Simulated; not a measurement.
NbO (Pm-3m), relaxed with PBE (plane waves, PAW): a = b = c = 4.234 Å, α = β = γ = 90.00°.

| Item | Result |
|---|---|
| ΔH_f (eV/atom) | -2.00 |

Q: The same phase is relaxed and computed with r²SCAN in the same code. What are the cell and these values now?

A: a = b = c = 4.2174 Å, α = β = γ = 90.00°.

- ΔH_f (eV/atom) = -2.19

Standing as an ambient phase not checked: NbO, Pm-3m (Nb on 3c, O on 3d). All cells were relaxed under the symmetry of their starts (and spin orders); stability against distortions was not tested throughout. Rows with no word on spin ran without spin polarisation. Spin–orbit coupling is left out wherever it is not named.

Potentials: the earlier of the program's two PAW sets. The files were generated under PBE; for other functionals the program regenerates the frozen cores, and for LDA and PBEsol the local potential too.

The program is a plane-wave DFT code.

Formation energies count from the lowest solids of the elements computed at the same level, not from gases.
